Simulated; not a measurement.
ThPb₃ (TiAl3-type structure)

Method: LDA, scalar-relativistic; no spin polarisation; PAW, 420 eV, Γ-centred 10×10×10 mesh, 0.05 eV Gaussian smearing; PAW files: the program's generated set soft_2.

Space group I4/mmm (No. 139). a = 4.597 Å, b = 4.597 Å, c = 10.593 Å, α = 90.00°, β = 90.00°, γ = 90.00°
| atom | site | symmetry | x | y | z |
| --- | --- | --- | --- | --- | --- |
| Th | 2a | 4/mmm | 0.0000 | 0.0000 | 0.0000 |
| Pb | 2b | 4/mmm | 0.5000 | 0.5000 | 0.0000 |
| Pb | 4d | -4m2 | 0.0000 | 0.5000 | 0.2500 |

This is a trial structure; measured cells of the compound in the Crystallography Open Database are in space group Pm-3m.

Task: Which orbitals carry the states at the Fermi level, and how many states are there?

Result: Within 0.1 eV of it: Pb 6p 45 %, Th 6d 25 %, Th 5f 22 % (shares among the projected shells; no valence p shell of Th is among them). The density of states at the Fermi level is about 3.2 states/eV per cell, averaged over 0.3 eV.

Density of states (tetrahedra, averaged over 0.5 eV; states/eV per cell of 4 atoms; energy in eV from the Fermi level; projections on Löwdin-orthogonalised atomic orbitals, summed over sites):

```csv
E,total,Th 5f,Pb 6p,Th 6d,Pb 6s,Th 7s
-6.60,0.4,0.0,0.0,0.0,0.3,0.0
-6.10,0.1,0.0,0.0,0.0,0.1,0.0
-5.60,0.0,0.0,0.0,0.0,0.0,0.0
-5.10,0.0,0.0,0.0,0.0,0.0,0.0
-4.60,0.0,0.0,0.0,0.0,0.0,0.0
-4.10,0.6,0.0,0.4,0.1,0.0,0.0
-3.60,2.2,0.0,1.5,0.3,0.1,0.2
-3.10,1.6,0.0,1.1,0.2,0.1,0.1
-2.60,1.9,0.0,1.2,0.3,0.1,0.1
-2.10,4.1,0.1,2.6,1.1,0.1,0.0
-1.60,2.7,0.1,1.6,0.9,0.1,0.0
-1.10,2.4,0.1,1.2,0.9,0.1,0.0
-0.60,2.3,0.2,1.1,0.7,0.2,0.0
-0.10,3.2,0.6,1.5,0.8,0.2,0.0
0.40,2.8,0.9,1.1,0.6,0.1,0.0
0.90,3.8,1.7,1.1,0.7,0.2,0.1
1.40,9.1,6.9,0.8,1.1,0.1,0.1
1.90,12.4,10.7,0.5,0.8,0.3,0.1
2.40,6.5,3.6,0.8,1.6,0.3,0.1
2.90,4.9,1.3,1.1,1.9,0.3,0.2
3.40,3.1,0.4,0.9,1.2,0.3,0.1
3.90,2.4,0.2,1.0,0.7,0.1,0.1
```

These numbers lack spin–orbit coupling.

Run time: the LDA single point behind this (4 atoms in its input) took 51 s on 4 threads (processor not recorded). The program was a development build.
